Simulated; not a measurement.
Data:

HfSi2 (C49 type, space group Cmcm)

```yaml
crystal:
  lattice:
    - [1.84139, -7.29901, 0.00000]
    - [1.84139, 7.29901, 0.00000]
    - [0.00000, 0.00000, 3.65821]
  atoms:
    - { symbol: Si, position: [0.94568, 0.05432, 0.75000] }
    - { symbol: Si, position: [0.05432, 0.94568, 0.25000] }
    - { symbol: Si, position: [0.24976, 0.75024, 0.75000] }
    - { symbol: Si, position: [0.75024, 0.24976, 0.25000] }
    - { symbol: Hf, position: [0.60551, 0.39449, 0.75000] }
    - { symbol: Hf, position: [0.39449, 0.60551, 0.25000] }
```

The volume is varied about the relaxed value V₀ at fixed cell shape. The atoms relax within the cell's symmetry.

Level of theory: PBE (plane waves to 420 eV, PAW, scalar-relativistic). k mesh 13×13×13 (Γ-centred), Fermi-Dirac smearing 0.05 eV. The energy includes the smearing's −TS. Stress and pressure are positive under compression. With the shape held, the modulus is that of even scaling; a crystal free to change shape is softer. HfSi2 is run without spin polarisation. HfSi2 was relaxed with its symmetry unable to fall. Relaxed HfSi2 has the space group of a phase filed in the COD or a table of measured cells, and wasn't matched to it further. Spin-orbit coupling is left out, though Hf is heavy. The zero of ΔE is the relaxed starting cell.

The scan covers V/V₀ from 0.840 to 1.160 in 11 points.

Problem. What is ΔE at V/V₀ = 0.840?

Solution. 232 meV/atom.

Problem. What is ΔE at V/V₀ = 1.160?

Solution. 133 meV/atom.

Problem. What pressure does the cell carry at V/V₀ = 0.840?

Solution. 32.9 GPa.

(A scan under strain: stresses follow from slopes of the energy per volume, elastic moduli from its curvatures.)
